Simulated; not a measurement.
Monolayer PtS2 (1T, P-3m1 in the vacuum cell, 3 atoms) under equal strain ε along x and y, atoms relaxed, PBE in a plane-wave PAW code. Strained cells keep size and symmetry, so buckling is not allowed; words on stability below refer to the unstrained layer.

```tsv
ε (%)	tension xx (N/m)	gap on the k-mesh (eV)
-4	-4.86	1.76
-2	?	?
0	0.00	1.77
2	2.07	1.63
4	3.89	1.47
```

Question: Fit the shown tensions and predict the withheld one.

Answer: A parabola gives σ = 0.00 + 109.4ε + (-304)ε² N/m, whose slope estimates C11 + C12. At ε = -0.02 that is -2.31 N/m. The run itself gave -2.32 N/m.

Question: Do the same for the gap, with a straight line.

Answer: E_g = 1.67 + (-3.47)ε eV gives 1.74 eV. The run gave 1.84 eV, so a line does not hold over the range.

A layer that has been made, often on a substrate. Symmetry was held in the PBE relaxation; whether a distortion lowers the energy is not shown. The run is not spin-polarised. Spin–orbit coupling is left out wherever it is not named.

Potentials: the later of the program's two PAW sets.
